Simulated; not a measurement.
PbI₂ (fluorite, Fm-3m) at seven volumes, the unnamed program at the HSE06 level (PAW), scaled uniformly. One row is withheld.

```tsv
V (Å³/atom)	P (GPa)
37.524	3.20
38.761	1.95
39.998	0.89
41.235	0.00
42.472	?
43.709	-1.39
44.946	-1.92
```

Problem. Fit the shown pressures and predict the withheld one.

Solution. P = (3/2)B₀(x^(7/2) − x^(5/2))[1 + (3/4)(B′ − 4)(x − 1)] with x = (V₀/V)^(2/3). Least squares on the six rows gives V₀ = 41.235 Å³/atom, B₀ = 27.2 GPa, B′ = 4.65. At V = 42.472, x = 0.9805 and P = -0.75 GPa. The run itself gave -0.75 GPa.

The cell is a constructed one: a structure type filled with these elements; neither database checked (COD, Materials Project) lists it. It is not the phase usual at ambient conditions (space group No. 164). The HSE06 relaxation kept the symmetry of its start; its stability against distortions is not shown here. Spin–orbit coupling is left out wherever it is not named.

Potentials: the later of the program's two PAW sets.
